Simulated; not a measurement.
BaMgF4:
Space group Cmc2₁ (No. 36); a = 4.126 Å, b = 14.489 Å, c = 5.822 Å, α = 90.00°, β = 90.00°, γ = 90.00°

| atom | site | symmetry | x | y | z |
|---|---|---|---|---|---|
| Ba | 4a | m.. | 0.0000 | 0.3519 | 0.1524 |
| Mg | 4a | m.. | 0.0000 | 0.0858 | 0.1892 |
| F | 4a | m.. | 0.0000 | 0.5790 | 0.1981 |
| F | 4a | m.. | 0.0000 | 0.1962 | 0.3862 |
| F | 4a | m.. | 0.0000 | 0.0249 | 0.4993 |
| F | 4a | m.. | 0.0000 | 0.1669 | 0.9243 |
(The calculation used a cell of 12 atoms; values per cell refer to that cell.)

Relaxed at zero pressure with r²SCAN (plane waves, PAW).

The volume is lowered by 3 % and shape and atoms relax at that volume. What pressure results, and how do the axes share the change?

1.8 GPa; a -0.3 %, b -1.6 %, c -1.1 %; the energy rises by 2 meV/atom.

The gap sampled on the k-mesh is 8.00 eV before. And after?

8.20 eV.

Give the new structure.


Space group Cmc2₁ (No. 36); a = 4.1128 Å, b = 14.2508 Å, c = 5.7595 Å, α = 90.00°, β = 90.00°, γ = 90.00°

| atom | site | symmetry | x | y | z |
|---|---|---|---|---|---|
| Ba | 4a | m.. | 0.0000 | 0.3543 | 0.1566 |
| Mg | 4a | m.. | 0.0000 | 0.0879 | 0.1884 |
| F | 4a | m.. | 0.0000 | 0.5796 | 0.1933 |
| F | 4a | m.. | 0.0000 | 0.1969 | 0.3925 |
| F | 4a | m.. | 0.0000 | 0.0226 | 0.4933 |
| F | 4a | m.. | 0.0000 | 0.1710 | 0.9254 |

The phase is kept; no other phase was compared at this pressure.

Space group Cmc2_1. The first step of the workflow began from a Materials Project structure, measured or hypothetical; the Crystallography Open Database files this formula in space group No. 36, but the cells were not matched. Whether it is the stable phase at ambient conditions was not checked. The cell was relaxed with r²SCAN under the symmetry of its start; its stability against distortions is not shown here. Scalar-relativistic: spin–orbit coupling is off unless named, which matters more the heavier the elements.

Potentials: the earlier of the program's two PAW sets. The files were generated under PBE; for other functionals the program regenerates the frozen cores, and for LDA and PBEsol the local potential too.
